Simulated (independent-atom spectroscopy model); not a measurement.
**X-ray reflectivity of ZrO₂ / Si**

Simulated: specular X-ray reflectivity by Parratt recursion with Névot-Croce roughness and Henke factors; no beam divergence or background; θ is the grazing angle of incidence, not 2θ. Photon energy 8047.8 eV; layers from the top.

| layer | density (g/cm³) | thickness (nm) | roughness of its top (nm) |
| --- | --- | --- | --- |
| ZrO₂ | 4.93 | 6.54 | 0.85 |
| Si | 2.33 | substrate | 0.97 |

(θ (°), log₁₀ R): (0.100, -0.01), (0.150, -0.02), (0.200, -0.04), (0.250, -0.31), (0.300, -0.57), (0.350, -0.82), (0.400, -1.08), (0.450, -1.36), (0.500, -1.66), (0.550, -2.00), (0.600, -2.37), (0.650, -2.80), (0.700, -3.23), (0.750, -3.50), (0.800, -3.51), (0.850, -3.45), (0.900, -3.44), (0.950, -3.47), (1.000, -3.56), (1.050, -3.69), (1.100, -3.86), (1.150, -4.07), (1.200, -4.32), (1.250, -4.61), (1.300, -4.91), (1.350, -5.19), (1.400, -5.36), (1.450, -5.42), (1.500, -5.43), (1.550, -5.47), (1.600, -5.53), (1.650, -5.63), (1.700, -5.77), (1.750, -5.95), (1.800, -6.15), (1.850, -6.38), (1.900, -6.63), (1.950, -6.89), (2.000, -7.13), (2.050, -7.32)

The reflectivity stays below one half from 0.25° on. Away from its ends the grid shows 1 minimum deeper than 0.02 in log₁₀ R, and log₁₀ R is -7.3 at 2.05°.
